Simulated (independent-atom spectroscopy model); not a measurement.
X-ray reflectivity of Ag / CdTe / B₄C / Si

Simulated: specular X-ray reflectivity by Parratt recursion with Névot-Croce roughness and Henke factors; no beam divergence or background; θ is the grazing angle of incidence, not 2θ. Photon energy 8047.8 eV; layers from the top.

```
layer  density (g/cm³)  thickness (nm)  roughness of its top (nm)
   Ag             9.72            13.6                       0.37
 CdTe             5.31            6.78                       0.46
  B₄C             2.38            9.04                       0.84
   Si             2.33       substrate                       0.13
```

| θ (°) | log₁₀ R |
| --- | --- |
| 0.08 | -0.02 |
| 0.11 | -0.02 |
| 0.14 | -0.03 |
| 0.17 | -0.03 |
| 0.2 | -0.04 |
| 0.23 | -0.05 |
| 0.26 | -0.06 |
| 0.29 | -0.08 |
| 0.32 | -0.09 |
| 0.35 | -0.12 |
| 0.38 | -0.17 |
| 0.41 | -0.26 |
| 0.44 | -0.43 |
| 0.47 | -0.70 |
| 0.5 | -1.08 |
| 0.53 | -1.52 |
| 0.56 | -1.67 |
| 0.59 | -1.51 |
| 0.62 | -1.41 |
| 0.65 | -1.43 |
| 0.68 | -1.57 |
| 0.71 | -1.86 |
| 0.74 | -2.34 |
| 0.77 | -2.82 |
| 0.8 | -2.51 |
| 0.83 | -2.24 |
| 0.86 | -2.15 |
| 0.89 | -2.18 |
| 0.92 | -2.29 |
| 0.95 | -2.45 |
| 0.98 | -2.65 |
| 1.01 | -2.86 |
| 1.04 | -3.07 |
| 1.07 | -3.17 |
| 1.1 | -3.14 |
| 1.13 | -3.04 |
| 1.16 | -2.93 |
| 1.19 | -2.86 |
| 1.22 | -2.85 |
| 1.25 | -2.92 |

The reflectivity stays below one half from 0.44° on. Away from its ends the grid shows 3 minima deeper than 0.02 in log₁₀ R, and log₁₀ R is -2.9 at 1.25°.
